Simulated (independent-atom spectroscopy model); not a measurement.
Calculated: angle-resolved photoelectron peak ratio of a uniform film on a substrate, with effective attenuation lengths from TPP-2M inelastic mean free paths (nominal band gaps) corrected for elastic scattering by the single-scattering albedo, Dirac-Hartree-Slater cross sections, magic-angle geometry in the dipole approximation. Angles are from the surface normal. Film NiO (6.1 g/cm³) on Si (2.33 g/cm³), photon energy 9251.7 eV, peaks Ni 1s (film) and Si 1s (substrate).

Attenuation lengths: 1.45 nm for the film peak in the film, 9.11 nm for the substrate peak in the film and 12.1 nm in the substrate.

Question: The model is R = R∞·[1 − exp(−d/(L_f cos θ))]/exp(−d/(L_s cos θ)), with L_f and L_s the lengths of the film and substrate peaks in the film, and R∞ = 1.421 the ratio of the two bulk signals. How thick is the film?

```
emission angle (°)  film/substrate ratio
                 0                  5.92
                10                  6.05
                20                  6.49
                30                  7.38
                40                  9.16
                45                  10.7
                50                  13.1
                55                  17.1
```

Answer: d = 13 nm. At normal emission 1 − exp(−d/L_f) = 1.00 and exp(−d/L_s) = 0.240, which gives R ≈ 5.92.
